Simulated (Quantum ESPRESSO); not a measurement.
```yaml
crystal:
  lattice:
    - [5.39352, 0.00000, 0.00000]
    - [0.00000, 5.39352, 0.00000]
    - [0.00000, 0.00000, 5.39352]
  atoms:
    - { symbol: K, position: [0.00000, 0.00000, 0.00000] }
    - { symbol: Ca, position: [0.50000, 0.50000, 0.50000] }
    - { symbol: Cl, position: [0.00000, 0.50000, 0.50000] }
    - { symbol: Cl, position: [0.50000, 0.00000, 0.50000] }
    - { symbol: Cl, position: [0.50000, 0.50000, 0.00000] }
```
The cell comes from the Materials Project (a computed structure). It is KCaCl3 in Pm-3m; whether this form has been observed was not checked. Stability against distortions was not tested.

A lattice sum over point charges, one formal value an element (K +1, Ca +2, Cl -1), with no Sternheimer factor, costs far less than a self-consistent run. Taken along the main axis of each site's self-consistent tensor, it gives:

```csv
site,"V along that axis, point charges (a.u.)"
"Cl (atoms 3, 4, 5)",0.040
```

Question: How do the values of PBE PAW (JTH datasets; density from pw.x of a modified build of Quantum ESPRESSO, gradients reconstructed from it by a script) compare?

Answer: 
| site | Vzz, PAW (a.u.) | PAW over point charges |
|---|---|---|
| Cl | 0.338 | 8.4 |
  Cores are frozen. Against all-electron runs on small test molecules, this scheme's |Vzz| missed by −3 to −9 % on Cl.
